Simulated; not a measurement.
Step by step: CdPd, 15 steps of 1.5 fs from 300 K

Level of theory: DFT, PBE, all-electron LAPW, scalar-relativistic.

Command: `dft run input.yaml --threads 2 --pin off --max-ram 4096MiB --backend cpu --events-out ev --progress --plain --runs-dir out` The run took 14 min on 2 threads of Arm Neoverse V1, on a shared host, peak memory 0.77 GiB.

```yaml
crystal:
  lattice:
    - [6.0552, 0.0, 0.0]
    - [0.0, 3.0276, 0.0]
    - [0.0, 0.0, 3.631]
  atoms:
    - { symbol: Cd, position: [0.0, 0.0, 0.0] }
    - { symbol: Cd, position: [0.5, 0.0, 0.0] }
    - { symbol: Pd, position: [0.25, 0.5, 0.5] }
    - { symbol: Pd, position: [0.75, 0.5, 0.5] }
kpoints:
  mp_grid: { grid: [3, 6, 5] }
scf:
  occupations: { method: fermi_dirac, width: 0.08 }
hamiltonian:
  xc: pbe
  pseudopotentials: { kind: all_electron, lapw: { basis_error: 0.001 } }
output:
  forces: true
  stress: true
md:
  timestep: 1.5
  n_steps: 15
  ensemble: nve
  temperature: 300
  initial_velocities: maxwell_boltzmann
  seed: 139904
```

Spin polarisation is left out, and whether a magnetic state lies lower isn't shown here.

The geometry is COD entry 1524979, unchecked; take it as a test cell.

Each frame lists Cartesian positions (Å) and forces (eV/Å). Free energies count from the first step, -579085.8202 eV.

Step 0 (t = 0.0 fs): E = 0.0 meV, T = 300 K, conserved energy 0.0 meV

```
Cd    0.0000    0.0000    0.0000     0.000   0.000   0.000
Cd    3.0276    0.0000    0.0000     0.000   0.000   0.000
Pd    1.5138    1.5138    1.8155     0.000   0.000   0.000
Pd    4.5414    1.5138    1.8155     0.000   0.000   0.000
```

Step 1 (t = 1.5 fs): E = +0.2 meV, T = 300 K, conserved energy 0.0 meV

```
Cd   -0.0012   -0.0007   -0.0008     0.012  -0.007   0.002
Cd    3.0261    0.0046    0.0018     0.015  -0.032  -0.017
Pd    1.5153    1.5121    1.8135    -0.014   0.018   0.017
Pd    4.5427    1.5114    1.8164    -0.013   0.021  -0.002
```

Step 2 (t = 3.0 fs): E = +0.7 meV, T = 298 K, conserved energy 0.0 meV

```
Cd   -0.0024   -0.0013   -0.0015     0.024  -0.015   0.003
Cd    3.0247    0.0091    0.0036     0.030  -0.065  -0.034
Pd    1.5168    1.5103    1.8116    -0.029   0.037   0.035
Pd    4.5440    1.5090    1.8173    -0.025   0.042  -0.004
```

Step 3 (t = 4.5 fs): E = +1.6 meV, T = 296 K, conserved energy 0.0 meV

```
Cd   -0.0035   -0.0020   -0.0023     0.035  -0.022   0.005
Cd    3.0232    0.0137    0.0053     0.046  -0.097  -0.051
Pd    1.5183    1.5086    1.8096    -0.044   0.055   0.053
Pd    4.5453    1.5067    1.8182    -0.037   0.063  -0.007
```

Step 4 (t = 6.0 fs): E = +2.9 meV, T = 292 K, conserved energy 0.0 meV

```
Cd   -0.0047   -0.0027   -0.0030     0.047  -0.029   0.007
Cd    3.0217    0.0182    0.0071     0.061  -0.129  -0.068
Pd    1.5197    1.5069    1.8077    -0.060   0.074   0.070
Pd    4.5466    1.5043    1.8190    -0.048   0.084  -0.010
```

Step 5 (t = 7.5 fs): E = +4.5 meV, T = 288 K, conserved energy 0.0 meV

```
Cd   -0.0059   -0.0033   -0.0038     0.059  -0.036   0.010
Cd    3.0203    0.0227    0.0088     0.077  -0.161  -0.085
Pd    1.5212    1.5052    1.8057    -0.076   0.093   0.088
Pd    4.5479    1.5019    1.8199    -0.059   0.104  -0.012
```

Step 6 (t = 9.0 fs):

```
Cd   -0.0070   -0.0040   -0.0046
Cd    3.0189    0.0272    0.0106
Pd    1.5226    1.5035    1.8038
Pd    4.5492    1.4996    1.8208
```

Step 7 (t = 10.5 fs): E = +8.8 meV, T = 277 K, conserved energy 0.0 meV

```
Cd   -0.0081   -0.0047   -0.0053     0.082  -0.050   0.015
Cd    3.0175    0.0316    0.0123     0.107  -0.223  -0.120
Pd    1.5241    1.5019    1.8019    -0.109   0.131   0.124
Pd    4.5504    1.4973    1.8217    -0.080   0.143  -0.018
```

Step 8 (t = 12.0 fs): E = +11.4 meV, T = 271 K, conserved energy 0.0 meV

```
Cd   -0.0093   -0.0054   -0.0061     0.093  -0.057   0.017
Cd    3.0161    0.0360    0.0140     0.123  -0.254  -0.138
Pd    1.5255    1.5003    1.8001    -0.125   0.150   0.142
Pd    4.5517    1.4951    1.8226    -0.090   0.162  -0.022
```

Step 9 (t = 13.5 fs): E = +14.3 meV, T = 263 K, conserved energy 0.0 meV

```
Cd   -0.0104   -0.0061   -0.0068     0.104  -0.063   0.020
Cd    3.0147    0.0403    0.0156     0.138  -0.285  -0.155
Pd    1.5269    1.4987    1.7982    -0.142   0.168   0.160
Pd    4.5529    1.4928    1.8234    -0.100   0.180  -0.025
```

Step 10 (t = 15.0 fs): E = +17.5 meV, T = 255 K, conserved energy 0.0 meV

```
Cd   -0.0114   -0.0068   -0.0076     0.115  -0.070   0.024
Cd    3.0134    0.0446    0.0173     0.153  -0.315  -0.172
Pd    1.5282    1.4971    1.7964    -0.159   0.187   0.177
Pd    4.5541    1.4906    1.8243    -0.109   0.198  -0.029
```

Step 11 (t = 16.5 fs): E = +20.9 meV, T = 246 K, conserved energy 0.0 meV

```
Cd   -0.0125   -0.0076   -0.0083     0.126  -0.076   0.027
Cd    3.0121    0.0488    0.0189     0.168  -0.345  -0.190
Pd    1.5295    1.4956    1.7947    -0.175   0.205   0.195
Pd    4.5553    1.4885    1.8252    -0.118   0.216  -0.032
```

Step 12 (t = 18.0 fs): E = +24.7 meV, T = 237 K, conserved energy 0.0 meV

```
Cd   -0.0135   -0.0083   -0.0090     0.137  -0.082   0.031
Cd    3.0108    0.0530    0.0204     0.183  -0.375  -0.207
Pd    1.5308    1.4941    1.7929    -0.192   0.224   0.212
Pd    4.5564    1.4863    1.8260    -0.127   0.232  -0.036
```

Step 13 (t = 19.5 fs): E = +28.6 meV, T = 227 K, conserved energy 0.0 meV

```
Cd   -0.0145   -0.0091   -0.0098     0.147  -0.087   0.034
Cd    3.0095    0.0571    0.0220     0.197  -0.403  -0.224
Pd    1.5321    1.4927    1.7913    -0.209   0.242   0.230
Pd    4.5576    1.4843    1.8268    -0.135   0.249  -0.040
```

Step 14 (t = 21.0 fs): E = +32.7 meV, T = 216 K, conserved energy 0.0 meV

```
Cd   -0.0155   -0.0099   -0.0105     0.157  -0.092   0.038
Cd    3.0083    0.0611    0.0234     0.211  -0.432  -0.241
Pd    1.5333    1.4913    1.7896    -0.226   0.259   0.247
Pd    4.5587    1.4823    1.8277    -0.143   0.264  -0.044
```

Step 15 (t = 22.5 fs): E = +36.9 meV, T = 205 K, conserved energy 0.0 meV

```
Cd   -0.0165   -0.0107   -0.0112     0.167  -0.097   0.042
Cd    3.0072    0.0650    0.0249     0.225  -0.459  -0.257
Pd    1.5344    1.4899    1.7880    -0.242   0.277   0.263
Pd    4.5597    1.4803    1.8285    -0.150   0.280  -0.049
```

(1) Give the energy and forces of step 6.

(2) What is the mean temperature over the last 8 frames?

Results:

(1) E = +6.5 meV, T = 283 K, conserved energy 0.0 meV
```
Cd   -0.0070   -0.0040   -0.0046     0.070  -0.043   0.012
Cd    3.0189    0.0272    0.0106     0.092  -0.192  -0.103
Pd    1.5226    1.5035    1.8038    -0.092   0.112   0.106
Pd    4.5492    1.4996    1.8208    -0.070   0.124  -0.015
```

(2) 240 K; so short a run of so small a cell isn't equilibrated.
